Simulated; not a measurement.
Monolayer MoAs4Si2 (MA2Z4 (prismatic core, outer Z over the empty site)-type, P-6m2 in the vacuum cell, 7 atoms) under equal strain ε along x and y, atoms relaxed, PBE in a plane-wave PAW code. Strained cells keep size and symmetry, so buckling is not allowed; words on stability below refer to the unstrained layer.

| ε (%) | tension xx (N/m) | gap on the k-mesh (eV) |
|---|---|---|
| -4 | ? | ? |
| -2 | -4.97 | 0.71 |
| 0 | 0.00 | 0.60 |
| 2 | 4.32 | 0.51 |
| 4 | 8.04 | 0.27 |

Question: Fit the shown tensions and predict the withheld one.

Answer: A parabola gives σ = -0.01 + 232.4ε + (-781)ε² N/m, whose slope estimates C11 + C12. At ε = -0.04 that is -10.56 N/m. The run itself gave -10.64 N/m.

Question: Do the same for the gap, with a straight line.

Answer: E_g = 0.59 + (-7.05)ε eV gives 0.87 eV. The run gave 0.64 eV, so a line does not hold over the range.

The layer was typed in or built on a layer type; whether it exists free-standing was not checked. The cell was relaxed with PBE under the symmetry of its start; its stability against distortions is not shown here. No spin polarisation was allowed. Spin–orbit coupling is left out wherever it is not named.

Potentials: the later of the program's two PAW sets.
